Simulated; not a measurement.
# CdAsP (I2_12_12_1), ideal shear of a crystal plane

The calculation used DFT PBE, scalar-relativistic, plane waves, PAW. The runs took a 420 eV cutoff, a Γ-centred 6×8×3 mesh and Gaussian smearing (0.05 eV). No spin polarisation. Energies are free energies at this smearing, counted from the undisturbed cell; pressure is positive in compression.

The undisturbed cell (relaxed at this level; it needn't be the usual structure):

```
Cd P As
1.0
    -2.31761    3.85816   -4.11471
    -4.63522    0.00000    0.00000
     0.00000    7.71632    8.22943
Cd P As
4 4 4
Direct
  0.75000 0.98814 0.92280
  0.75000 0.48814 0.42280
  0.25000 0.01186 0.17280
  0.25000 0.51186 0.67280
  0.92194 0.53903 0.08683
  0.92194 0.03903 0.58683
  0.57806 0.21097 0.25877
  0.57806 0.71097 0.75877
  0.94124 0.77938 0.26842
  0.94124 0.27938 0.76842
  0.55876 0.47062 0.07718
  0.55876 0.97062 0.57718
```

The cut lies on the cell's a–b face, a (0 1 1) plane (indices in the standard cell, whose axes needn't be the Cartesian ones shown) of area 26.15 Å², between layers 1.74 Å apart. Vector c is tilted by f times 1·a + 0·b (length 6.098 Å) with the atoms' Cartesian places fixed: one unrelaxed fault a cell. The traction is dγ/du, the slope of γ against the slip u in Å.

| f | γ (mJ/m²) | traction (GPa) |
| --- | --- | --- |
| 0.0000 | 0 | 0.0 |
| 0.1000 | 88 | 2.8 |
| 0.2000 | 311 | 4.1 |
| 0.4000 | 601 | 0.1 |
| 0.6000 | 545 | -0.6 |
| 0.8000 | 290 | -3.6 |

Task: Read off the first barrier and the stress needed to climb it, and compare with Frenkel's sinusoid.

Result: The first sampled maximum lies at f = 0.400, a slip of 2.44 Å, with γ ≈ 601 mJ/m², which stands in for the unstable fault energy γ_us, and the steepest sampled slope before it is 4.1 GPa. A sinusoid γ = γ_us sin²(πu/λ) with its maximum there has λ = 4.88 Å and a largest slope πγ_us/λ = 3.9 GPa (1 mJ/m² per Å = 0.01 GPa). The stand-in is too high: the stress and forces give a traction of 1.2 GPa across the line at this point, so it is no saddle, and slip that bends off the line crosses lower.

Task: Is there a metastable fault on this line?

Result: Apart from points where γ returns to about zero, no local minimum shows among the samples, so at this sampling the line offers no fault for a dislocation to split on; a fault can still lie off the line.

The cut is rigid; relaxing the faces lowers these energies and usually the stresses.

Cost: 6 runs of about 15 core-minutes in all, on Intel Xeon (Skylake/Cascade Lake) (shared hosts).